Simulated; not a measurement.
hypothetical SnO2 (space group P4_2/nmc)

```
SnO2
1.0
    3.55777     0.00000     0.00000
    0.00000     3.55777     0.00000
    0.00000     0.00000     5.40266
Sn O
2 4
Direct
  0.00000   0.00000   0.00000
  0.50000   0.50000   0.50000
  0.00000   0.50000   0.18202
  0.00000   0.50000   0.68202
  0.50000   0.00000   0.31798
  0.50000   0.00000   0.81798
```

The slice is a (001) plane (indices of the conventional cell) through the point (0.000, 0.500, 0.682) (fractional), spanned by u = [100] and v = [010] in vectors of this cell: u (3.56 Å) and v (3.56 Å, at 90° to u). It covers one period; positions are fractions (u, v).

All values below come from PBEsol (plane waves to 420 eV, PAW, scalar-relativistic). k mesh 9×9×6. These are valence fields of a PAW run, semicore shells included where kept as valence: close to a nucleus they are smooth pseudo fields. SnO2 was placed on the given prototype; in this space group it isn't among the measured cells at hand, so it is a hypothetical phase, unless it forms under other conditions; the measured ambient cells at hand have space group No. 136. SnO2 was relaxed with its symmetry unable to fall.

Problem. Sketch the electron localisation function (ELF) on this plane as a map.

Solution. 
```
v \ u  0.00  0.08  0.17  0.25  0.33  0.42  0.50  0.58  0.67  0.75  0.83  0.92
-----  ----  ----  ----  ----  ----  ----  ----  ----  ----  ----  ----  ----
0.92      x  0.75  0.79  0.49  0.17  0.16  0.19  0.16  0.17  0.49  0.79  0.75
0.83   0.85  0.83  0.68  0.29  0.12  0.12  0.13  0.12  0.12  0.29  0.68  0.83
0.75   0.73  0.64  0.32  0.10  0.10  0.18  0.22  0.18  0.10  0.10  0.32  0.64
0.67   0.31  0.20  0.07  0.07  0.23  0.50  0.60  0.50  0.23  0.07  0.07  0.20
0.58   0.06  0.05  0.05  0.15  0.48  0.73  0.79  0.73  0.48  0.15  0.05  0.05
0.50   0.03  0.03  0.05  0.22  0.57  0.77  0.82  0.77  0.57  0.22  0.05  0.03
0.42   0.06  0.05  0.05  0.15  0.48  0.73  0.79  0.73  0.48  0.15  0.05  0.05
0.33   0.31  0.20  0.07  0.07  0.23  0.50  0.60  0.50  0.23  0.07  0.07  0.20
0.25   0.73  0.64  0.32  0.10  0.10  0.18  0.22  0.18  0.10  0.10  0.32  0.64
0.17   0.85  0.83  0.68  0.29  0.12  0.12  0.13  0.12  0.12  0.29  0.68  0.83
0.08      x  0.75  0.79  0.49  0.17  0.16  0.19  0.16  0.17  0.49  0.79  0.75
0.00      x     x  0.79  0.56  0.19  0.18  0.21  0.18  0.19  0.56  0.79     x
```

Values: electron localisation function (ELF). Points within 0.4 Å of a nucleus are blanked (x), as the pseudised field means little there.
